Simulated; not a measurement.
Li (fcc (Cu type)), relaxed and computed with several functionals (plane waves, PAW).

```
functional  a (Å)
----------  -----
r²SCAN      4.375
r²SCAN+D4   4.369
PBEsol      4.322
```

Not the usual ambient phase: Li, fcc (Cu type). All cells were relaxed under the symmetry of their starts (and spin orders); stability against distortions was not tested throughout.

Potentials: the earlier of the program's two PAW sets. The files were generated under PBE; for other functionals the program regenerates the frozen cores, and for LDA and PBEsol the local potential too.

The program is a plane-wave DFT code.
